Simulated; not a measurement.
An input:

Input:
```yaml
crystal:
  lattice:
    - [4.235139211, 0.0, 0.0]
    - [-2.1175696055, 3.6677381452, 0.0]
    - [0.0, 0.0, 6.6611275076]
  atoms:
    - { symbol: Y, position: [0.0, 0.0, 0.0] }
    - { symbol: Al, position: [0.6666666667, 0.3333333333, 0.3568522715] }
    - { symbol: Al, position: [0.3333333333, 0.6666666667, 0.6431477285] }
    - { symbol: Ge, position: [0.6666666667, 0.3333333333, 0.7397103079] }
    - { symbol: Ge, position: [0.3333333333, 0.6666666667, 0.2602896921] }
kpoints:
  mp_grid: { grid: [11, 11, 6] }
hamiltonian:
  xc: r2scan
  pseudopotentials: { kind: paw }
scf:
  occupations: { method: gaussian, width: 0.05 }
relax:
  f_tol: 0.01
  max_steps: 60
  cell: { stress_tol: 0.008 }
output: { eigenvalues: true }
```

### Question
How many symmetry operations and irreducible k-points will the run report?

### Answer
12 operations, 84 of 726 k-points.

### Question
With a cutoff of 500 eV, how many plane waves at Γ?

### Answer
2671.

It took very roughly 2.3 core-minutes on shared server cores.

Space group P-3m1. The workflow started from a Materials Project entry (that database holds measured and hypothetical structures alike); the Crystallography Open Database files this formula in space group No. 164, but the cells were not matched. Its standing as an ambient phase is unchecked. Symmetry was held in the r²SCAN relaxation; whether a distortion lowers the energy is not shown. The run is not spin-polarised.

Potentials: the later of the program's two PAW sets.

The program is a plane-wave DFT code.
